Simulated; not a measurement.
BaSe (rock salt, Fm-3m), a = b = c = 6.647 Å, α = β = γ = 90.00°; the cell used has 2 atoms.

Relaxed with r²SCAN.

Give the optical modes at the zone centre with their infrared and Raman activity from DFPT, r²SCAN (plane waves, PAW).

Transverse frequencies, without the LO–TO term; a row sums one degenerate level.

```tsv
ω (cm⁻¹)	degeneracy	IR ((D/Å)²/amu)	Raman (Å⁴/amu)	activity	symmetry
107	3	8.87	0	IR	T1u
```

How high does the top mode go among those that the LO–TO term moves?

172 cm⁻¹ for q along x.

Symmetry was held in the r²SCAN relaxation; phonons on a q-mesh show no instability. Spin–orbit coupling is left out wherever it is not named.

Potentials: the later of the program's two PAW sets.
